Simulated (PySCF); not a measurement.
A molecule has these computed properties:

dipole moment (PBE/def2-TZVP, PySCF; gas phase, geometry ωB97X-D3(BJ)/def2-SVP): 1.28 D
highest occupied level (ωB97X/def2-TZVP, PySCF; gas phase, geometry ωB97X-D3(BJ)/def2-SVP): -8.60 eV
mean static polarisability (PBE/def2-TZVP, PySCF; gas phase, geometry ωB97X-D3(BJ)/def2-SVP): 69.2 bohr³
highest occupied level (PBE/def2-TZVP, PySCF; gas phase, geometry ωB97X-D3(BJ)/def2-SVP): -5.32 eV
mean static polarisability (ωB97X/def2-TZVP, PySCF; gas phase, geometry ωB97X-D3(BJ)/def2-SVP): 66.6 bohr³
orbital gap (ωB97X/def2-TZVP, PySCF; gas phase, geometry ωB97X-D3(BJ)/def2-SVP): 9.86 eV
dipole moment (ωB97X/def2-TZVP, PySCF; gas phase, geometry ωB97X-D3(BJ)/def2-SVP): 1.45 D
orbital gap (PBE/def2-TZVP, PySCF; gas phase, geometry ωB97X-D3(BJ)/def2-SVP): 3.54 eV

To which candidate do these values belong?
(A) H2BCl3O2Si (SMILES OB(O)[Si](Cl)(Cl)Cl)
(B) C5H5Cl (SMILES ClC1=CC=CC1)
(C) C2H8F2Si2 (SMILES FC(F)C[SiH2][SiH3])
(D) C4H11B (SMILES CCB(C)C)

B, C5H5Cl (SMILES ClC1=CC=CC1). The others differ: H2BCl3O2Si (SMILES OB(O)[Si](Cl)(Cl)Cl) has orbital gap 5.37 eV (PBE/def2-TZVP, PySCF; gas phase, geometry B3LYP-D3(BJ)/def2-SVP) and highest occupied level -7.36 eV (PBE/def2-TZVP, PySCF; gas phase, geometry B3LYP-D3(BJ)/def2-SVP); C4H11B (SMILES CCB(C)C) has orbital gap 5.58 eV (PBE/def2-TZVP, PySCF; gas phase, geometry B3LYP-D3(BJ)/def2-SVP) and highest occupied level -6.75 eV (PBE/def2-TZVP, PySCF; gas phase, geometry B3LYP-D3(BJ)/def2-SVP); C2H8F2Si2 (SMILES FC(F)C[SiH2][SiH3]) has orbital gap 6.31 eV (PBE/def2-TZVP, PySCF; gas phase, geometry B3LYP-D3(BJ)/def2-SVP) and highest occupied level -7.20 eV (PBE/def2-TZVP, PySCF; gas phase, geometry B3LYP-D3(BJ)/def2-SVP).
